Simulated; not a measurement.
K2PtC6N6: field gradients at two levels of theory

Cell: a structure deposited in the COD whose atoms were relaxed with PBE, the cell held.

```cif
data_K2PtC6N6
_symmetry_space_group_name_H-M 'P-31m'
_symmetry_Int_Tables_number 162
_cell_length_a 7.3928
_cell_length_b 7.3928
_cell_length_c 6.6613
_cell_angle_alpha 90.000
_cell_angle_beta 90.000
_cell_angle_gamma 120.000
loop_
_atom_site_label
_atom_site_type_symbol
_atom_site_symmetry_multiplicity
_atom_site_Wyckoff_symbol
_atom_site_fract_x
_atom_site_fract_y
_atom_site_fract_z
K K 2 d 0.3333 0.6667 0.5000
Pt Pt 1 a 0.0000 0.0000 0.0000
C C 6 k 0.2230 0.2230 0.1740
N N 6 k 0.3513 0.3513 0.2751
```

One atom of each set is listed.

First run. Level of theory: DFT, PBE, plane waves and PAW, scalar-relativistic, 420 eV cutoff, Γ-centred 5×5×5 k-points, Fermi–Dirac smearing 0.05 eV.

```
site  V_zz (10²¹ V/m²)     η
   K              0.75  0.00
  Pt             -0.48  0.00
   C             -3.97  0.08
   N             -7.23  0.00
```

Second run. The same atoms and settings, except that the functional is r2SCAN and the cutoff is 500 eV.

(1) What does the second run give?

## Answers

(1) 

```
site   V_zz     η  change of V_zz
   K   0.77  0.00           +0.02
  Pt  -0.35  0.00           +0.13
   C  -4.32  0.07           -0.35
   N  -7.45  0.00           -0.22
```

The largest change of V_zz is on C, from -3.97 to -4.32. In per cent, |V_zz| changes by +2 on K, +9 on C, +3 on N (all sites that start above 0.5).

Spin–orbit coupling is left out, which by the program's warning shifts gradients at and beside heavy atoms such as Pt by some per cent, and by up to a factor of two. The database entry as given showed forces above 3 eV/Å or a pressure above 30 GPa, though relaxing it moves no atom far.
For the second run: The largest force is 0.9 eV/Å, so the atoms aren't at the calculated equilibrium and relaxing them would move these values. With these PAW files V_zz is typically within 2 to 3 % of all-electron values, but misses above 10 % occur on Pt.

Run times: of two timed runs behind this (inputs of 15 atoms), the shorter took 74 s of wall time and the longer 1.7 min, on one thread of Arm Neoverse V1. Launch command: `dft run input.yaml --threads 1 --pin off --max-ram 3072MiB --backend cpu --events-out ev --progress --plain --runs-dir out`. The hosts were shared with other jobs. The program was a development build.
